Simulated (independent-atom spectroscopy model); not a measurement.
Model calculation of the specular X-ray reflectivity by Parratt recursion with Névot-Croce roughness and Henke factors; no beam divergence or background; θ is the grazing angle of incidence, not 2θ. Photon energy 17479.3 eV (λ = 0.7093 Å).

Problem. A film of Ni lies on Si (density 2.33 g/cm³, roughness 0.67 nm). What thickness, density and surface roughness give this curve?

(θ (°), log₁₀ R): (0.100, -0.03), (0.150, -0.13), (0.200, -0.40), (0.250, -1.01), (0.300, -2.26), (0.350, -2.86), (0.400, -2.42), (0.450, -2.64), (0.500, -3.26), (0.550, -4.72), (0.600, -4.20), (0.650, -3.99), (0.700, -4.22), (0.750, -4.75), (0.800, -5.46), (0.850, -5.51), (0.900, -5.49), (0.950, -5.71), (1.000, -6.12), (1.050, -6.55), (1.100, -6.79), (1.150, -6.97), (1.200, -7.24), (1.250, -7.58), (1.300, -7.93), (1.350, -8.24), (1.400, -8.53), (1.450, -8.85)

Solution. The curve was made with thickness 7.72 nm, density 8.66 g/cm³ and roughness 0.94 nm. In a fit the fringe spacing fixes the thickness, the fringe contrast, and the critical angle where the film's is the higher one, the density, and the decay at high angle the roughness. Three successive clear minima on this grid, from 0.35° to 0.85°, give λ/(2Δsin θ) ≈ 8.1 nm without a refraction correction.
